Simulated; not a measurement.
IrPt$_{3}$: what symmetry allows forces and stress to be

```xyz
4
Lattice="3.9499 -0.2371 -0.2371 -0.2371 3.9543 -0.0755 -0.2371 -0.0755 3.9543" Properties=species:S:1:pos:R:3 pbc="T T T"
Ir    0.0000    0.0660   -0.0660
Pt   -0.2371    1.9820    1.8967
Pt    1.8562   -0.1477    1.9758
Pt    1.8566    1.7414   -0.1649
```

Method: DFT PBEsol, scalar-relativistic, plane waves, PAW.

Cutoff 420 eV; k points 10×10×10 on the computed 4-atom cell (Γ-centred); Gaussian smearing, width 0.10 eV; no spin polarisation.

This distorted cell has space group C2, with 2 operations.

Problem. Without a calculation: in which directions can each atom feel a force?

Solution. A force must be left unchanged by every operation that keeps its atom in place, so it lies in the space that those operations leave fixed. Atoms that the group maps onto each other feel forces of one size.
```json
{"atom": "Ir1", "site symmetry": "2", "operations at the site": "2", "equivalent to atom": "1", "allowed force (Cartesian)": "along (0.00, -0.71, 0.71)"}
{"atom": "Pt2", "site symmetry": "2", "operations at the site": "2", "equivalent to atom": "2", "allowed force (Cartesian)": "along (0.00, -0.71, 0.71)"}
{"atom": "Pt3", "site symmetry": "1", "operations at the site": "1", "equivalent to atom": "3", "allowed force (Cartesian)": "any direction"}
{"atom": "Pt4", "site symmetry": "1", "operations at the site": "1", "equivalent to atom": "3", "allowed force (Cartesian)": "any direction"}
```

That leaves 5 independent force components of 12, tied by 1 condition that the forces sum to zero, so 4 remain. A relaxation in this cell that keeps the symmetry moves the atoms in these directions alone.

Problem. And the stress tensor?

Solution. It must be invariant under the point group, which leaves 4 independent components: yy = zz, xz = xy.

Problem. Do the computed values obey this?

Solution. Yes. Forces (eV/Å):
```
Ir1  0.000 -1.134  1.134
Pt2  0.000 -0.232  0.232
Pt3 -0.597 -0.593 -1.959
Pt4  0.597  1.959  0.593
```

Stress (GPa, compression positive, xx yy zz yz xz xy): 8.10 -2.06 -2.06 5.11 13.24 13.24. The program imposes the same operations on density, forces and stress, so this confirms the analysis and is no independent test of the calculation.

Spin–orbit coupling is left out, which can shift energies with elements as heavy as these.

The PBEsol single point behind this (4 atoms in its input) took 15 s of wall time on one thread (processor not recorded). The program was a development build.
